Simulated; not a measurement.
AlN:
```xyz
2
Lattice="0.0000 2.0353 2.0353 2.0353 0.0000 2.0353 2.0353 2.0353 0.0000" Properties=species:S:1:pos:R:3 pbc="T T T"
N      0.0000     0.0000     0.0000
Al     2.0353     2.0353     2.0353
```

Relaxed with PBE.

### Question
Give charges and volumes of the independent atoms from Bader basins, plane-wave PAW PBE.

### Answer


| atom | Bader charge (e) | Bader volume (Å³) |
|---|---|---|
| N1 | -2.49 | 13.4 |
| Al2 | +2.49 | 3.4 |

Space group Fm-3m (rock salt). This is a known high-pressure phase of the composition, computed here at zero pressure and temperature. The PBE relaxation kept the symmetry of its start; phonons on a q-mesh show no instability.

Potentials: the later of the program's two PAW sets.
